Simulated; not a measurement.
An input (starting moments left out; they keep the three Ce sites equivalent):

Input:
```yaml
crystal:
  lattice:
    - [4.8976930247, 0.0, 0.0]
    - [0.0, 4.8976930247, 0.0]
    - [0.0, 0.0, 4.8976930247]
  atoms:
    - { symbol: Ce, position: [0.5, 0.5, 0.0] }
    - { symbol: Ce, position: [0.0, 0.5, 0.5] }
    - { symbol: Ce, position: [0.5, 0.0, 0.5] }
    - { symbol: In, position: [0.0, 0.0, 0.0] }
kpoints:
  mp_grid: { grid: [9, 9, 9] }
hamiltonian:
  xc: r2scan
  pseudopotentials: { kind: paw }
magnetization: { spin_polarized: true }
scf:
  occupations: { method: gaussian, width: 0.1 }
relax:
  f_tol: 0.01
  max_steps: 60
  cell: { stress_tol: 0.008 }
output: { eigenvalues: true, populations: true }
```

Task: How many symmetry operations and irreducible k-points will the run report?

Result: 48 operations, 35 of 729 k-points.

Task: With a cutoff of 500 eV, how many plane waves at Γ?

Result: 2945.

It took roughly 5 core-minutes on shared server cores.

Space group Pm-3m (Cu3Au type). The first step of the workflow began from a Materials Project structure, measured or hypothetical; the Crystallography Open Database copy checked does not list it. With Ce and In taken as one species the cell has the higher symmetry Fm-3m, so it may be an ordered model of a mixed-site phase. Its standing as an ambient phase is unchecked. Symmetry was held in the r²SCAN relaxation; whether a distortion lowers the energy is not shown. The run started spin-polarised and ended ferromagnetic, the only order run, not a proven ground state. Caveat: open 4f shells can settle in a state that is not the lowest. No Hubbard U is applied. Spin–orbit coupling is left out wherever it is not named.

Potentials: the later of the program's two PAW sets.

The program is a plane-wave DFT code.
